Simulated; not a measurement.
B$_{4}$C:
Space group Cm (No. 8); a = 8.752 Å, b = 5.594 Å, c = 5.045 Å, α = γ = 90.00°, β = 118.81°

```tsv
atom	site	symmetry	x	y	z
B	2a	m	0.0081	0.5000	0.1626
B	4b	1	0.3368	0.1609	0.5153
B	4b	1	0.1686	0.3376	0.4954
B	2a	m	0.1934	0.5000	0.8194
B	2a	m	0.3100	0.0000	0.1882
B	4b	1	0.4425	0.2543	0.3052
B	4b	1	0.0607	0.2433	0.7008
B	2a	m	0.4995	0.5000	0.0109
C	2a	m	0.4970	0.0000	0.8250
C	2a	m	0.3758	0.5000	0.1184
C	2a	m	0.1205	0.0000	0.8960
```
(The calculation used a cell of 15 atoms; values per cell refer to that cell.)

Relaxed at zero pressure with r²SCAN in a plane-wave PAW code.

The volume is lowered by 6 % and shape and atoms relax at that volume. What pressure results, and how do the axes share the change?

16.9 GPa; a -2.1 %, b -2.0 %, c -2.2 %; the energy rises by 22 meV/atom.

The gap sampled on the k-mesh is 3.22 eV before. And after?

3.17 eV.

Give the new structure.


Space group Cm (No. 8); a = 8.567 Å, b = 5.481 Å, c = 4.932 Å, α = 90.00°, β = 118.53°, γ = 90.00°

| atom | site | symmetry | x | y | z |
|---|---|---|---|---|---|
| B | 2a | m | 0.0089 | 0.5000 | 0.1618 |
| B | 4b | 1 | 0.3366 | 0.1611 | 0.5165 |
| B | 4b | 1 | 0.1689 | 0.3374 | 0.4937 |
| B | 2a | m | 0.1929 | 0.5000 | 0.8187 |
| B | 2a | m | 0.3105 | 0.0000 | 0.1881 |
| B | 4b | 1 | 0.4428 | 0.2548 | 0.3048 |
| B | 4b | 1 | 0.0606 | 0.2427 | 0.7011 |
| B | 2a | m | 0.4998 | 0.5000 | 0.0132 |
| C | 2a | m | 0.4960 | 0.0000 | 0.8248 |
| C | 2a | m | 0.3733 | 0.5000 | 0.1190 |
| C | 2a | m | 0.1222 | 0.0000 | 0.8962 |

The phase is kept; no other phase was compared at this pressure.

The workflow started from a Materials Project entry (that database holds measured and hypothetical structures alike); the Crystallography Open Database copy checked does not list it. Its standing as an ambient phase is unchecked. The cell was relaxed with r²SCAN under the symmetry of its start; of distortions, only those at the zone centre were tested.

Potentials: the earlier of the program's two PAW sets. The files were generated under PBE; for other functionals the program regenerates the frozen cores, and for LDA and PBEsol the local potential too.
